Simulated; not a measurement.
V₃Si:
```xyz
4
Lattice="0.0000 2.9305 2.9305 2.9305 0.0000 2.9305 2.9305 2.9305 0.0000" Properties=species:S:1:pos:R:3 pbc="T T T"
Si     0.0000     0.0000     0.0000
V      2.9305     2.9305     2.9305
V      1.4653     1.4653     1.4653
V      4.3958     4.3958     4.3958
```
The run is spin-polarised, with weak moments on V: about -0.05 μB on the first V atom listed and 0.20 μB on each of the other two.

Relaxed with PBEsol. Special points in fractions of this cell's reciprocal vectors: Γ (0.000, 0.000, 0.000); X (0.500, 0.000, 0.500); U (0.625, 0.250, 0.625); K (0.375, 0.375, 0.750); L (0.500, 0.500, 0.500); W (0.500, 0.250, 0.750).

Question: List the band energies nearest the Fermi level at these points for DFT-PBEsol with PAW potentials.

Answer: In eV from the Fermi level; about four levels below and three above (degenerate sets whole), none deeper than 8.9 eV; points with the same levels are listed once.

| k | below | above |
|---|---|---|
| Γ ↑ | -3.06 -3.06 -0.80 -0.80 -0.80 | 1.59 1.59 1.59 |
| X ↑ | -2.26 -2.26 -1.18 -1.16 -1.16 | 0.28 0.59 0.59 |
| U ↑ | -1.33 -0.80 -0.57 -0.02 | 0.16 0.66 1.37 |
| L ↑ | -1.35 -1.35 -1.35 -0.93 -0.93 | 0.08 0.10 0.10 |
| W ↑ | -1.33 -1.33 -0.91 -0.33 -0.33 | 0.17 0.77 1.64 |
| Γ ↓ | -2.99 -2.99 -0.78 -0.78 -0.78 | 1.74 1.74 1.74 |
| X ↓ | -2.21 -2.21 -1.09 -1.09 -1.06 | 0.26 0.72 0.72 |
| U ↓ | -1.37 -1.26 -0.74 -0.46 | 0.08 0.27 0.80 |
| L ↓ | -1.29 -1.29 -1.28 -0.83 -0.83 | 0.20 0.24 0.24 |
| W ↓ | -1.26 -1.26 -0.85 -0.21 -0.21 | 0.26 0.92 1.65 |

Space group Fm-3m. A made-up cell: these elements were put on the sites of a structure type; neither database checked (COD, Materials Project) lists it. COD files the formula under space group No. 223. Whether it is the stable phase at ambient conditions was not checked. Symmetry was held in the PBEsol relaxation; whether a distortion lowers the energy is not shown. The run was set up as ferromagnetic, the only order tried, and ended weakly ferrimagnetic; this is not a proven ground state.

Potentials: the earlier of the program's two PAW sets. The files were generated under PBE; for other functionals the program regenerates the frozen cores, and for LDA and PBEsol the local potential too.
